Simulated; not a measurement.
**Polymorphs of SiRu**

13 relaxations of SiRu ended in 10 distinct structures. Calculation: PBEsol (plane waves to 420 eV, PAW, scalar-relativistic).

| # | space group | Pearson | type | E − E(lowest) (eV/atom) | V (Å³/atom) | gap (eV, no SOC) | coordination | runs ending here |
|---|---|---|---|---|---|---|---|---|
| 1 | Pm-3m | cP2 | CsCl type | 0.00 | 12.32 | 0.00 | Si 8 (cubic)+6, Ru 8 (cubic) | 4 |
| 2 | P2₁3 | cP8 | FeSi type | 0.01 | 12.89 | 0.24 | – | 1 |
| 3 | P-6m2 | hP2 | – | 0.17 | 13.06 | 0.00 | – | 1 |
| 4 | P6₃mc | hP12 | – | 0.41 | 14.26 | 0.00 | – | 1 |
| 5 | I4mm | tI12 | – | 0.61 | 15.15 | 0.00 | – | 1 |
| 6 | Immm | oI4 | – | 0.65 | 13.94 | 0.00 | – | 1 |
| 7 | I-4m2 | tI16 | – | 0.81 | 15.88 | 0.00 | – | 1 |
| 8 | P4₂/mmc | tP4 | – | 0.83 | 17.43 | 0.00 | – | 1 |
| 9 | P4/mmm | tP2 | – | 1.15 | 15.56 | 0.00 | – | 1 |
| 10 | Pmma | oP4 | – | 1.43 | 17.91 | 0.00 | – | 1 |

Coordination numbers (neighbours up to the widest gap in distance over summed covalent radii, below 1.35; n+m marks a second, longer set; far metal–metal contacts left out, while the 6 Ru around Ru in the CsCl type are counted). Pm-3m, cP2, CsCl type is the lowest of the structures calculated here.

SiRu is taken in the cubic space group Pm-3m (No. 221), the CsCl type structure, Pearson symbol cP2. Lattice parameters: a = b = c = 2.910 Å, α = β = γ = 90.00°. Si on 1a has 8 Ru at 2.520 Å and 6 Si at 2.910 Å. Ru on 1b is surrounded by 8 Si at 2.520 Å and 6 Ru at 2.910 Å. (Neighbours: up to the widest gap in distance over summed covalent radii, below 1.35, at either atom; cation-cation and far metal-metal contacts left out.)

Probably no minimum, since a slightly shaken restart fell lower: P4/mmm, tP2 (by 0.99 eV/atom, to P-6m2). Each run could gain symmetry but not lose that of its start, so entries can be saddle points. From databases, or of a type measured for this composition: Pm-3m, cP2, CsCl type, and P2₁3, cP8, FeSi type; the others are generated cells (placed on structure types, drawn at random, substituted or restacked) that were not matched to a known phase here. Static energies at zero pressure. No spin polarisation in the result. A magnetic state may lie lower.
